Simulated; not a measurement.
Ga₂O₃:
```
CELL_PARAMETERS angstrom
      6.13940     1.52370     0.00000
     -6.13940     1.52370     0.00000
     -1.37692     0.00000     5.64419
ATOMIC_POSITIONS crystal
  Ga 0.34125 0.65875 0.68554
  Ga 0.65875 0.34125 0.31446
  Ga 0.90955 0.09045 0.20471
  Ga 0.09045 0.90955 0.79529
  O  0.50375 0.49625 0.74406
  O  0.49625 0.50375 0.25594
  O  0.82678 0.17322 0.43724
  O  0.17322 0.82678 0.56276
  O  0.16525 0.83475 0.10946
  O  0.83475 0.16525 0.89054
```

Tensor components refer to the Cartesian frame of this cell.

Task: Give the high-frequency dielectric tensor and the Born effective charge tensors of the independent atoms from DFPT, plane-wave PAW PBEsol.

Result: 
ε∞:
```
4.10  0.00  0.00
0.00  4.20  0.00
0.00  0.00  4.21
```
Z* of atom 1 (Ga), rows: field, columns: displacement, in e:
```
3.24  0.00  0.34
0.00  3.45  0.00
0.19  0.00  3.13
```
Z* of atom 3 (Ga), rows: field, columns: displacement, in e:
```
 2.75   0.00  -0.28
 0.00   2.89   0.00
-0.16   0.00   3.07
```
Z* of atom 5 (O), rows: field, columns: displacement, in e:
```
-2.30   0.00  -0.21
 0.00  -2.27   0.00
-0.23   0.00  -1.38
```
Z* of atom 7 (O), rows: field, columns: displacement, in e:
```
-2.25   0.00   0.21
 0.00  -1.97   0.00
 0.24   0.00  -2.30
```
Z* of atom 9 (O), rows: field, columns: displacement, in e:
```
-1.45   0.00  -0.06
 0.00  -2.10   0.00
-0.03   0.00  -2.51
```

Space group C2/m. The PBEsol relaxation kept the symmetry of its start. Spin–orbit coupling is left out wherever it is not named.

Potentials: the earlier of the program's two PAW sets. The files were generated under PBE; for other functionals the program regenerates the frozen cores, and for LDA and PBEsol the local potential too.
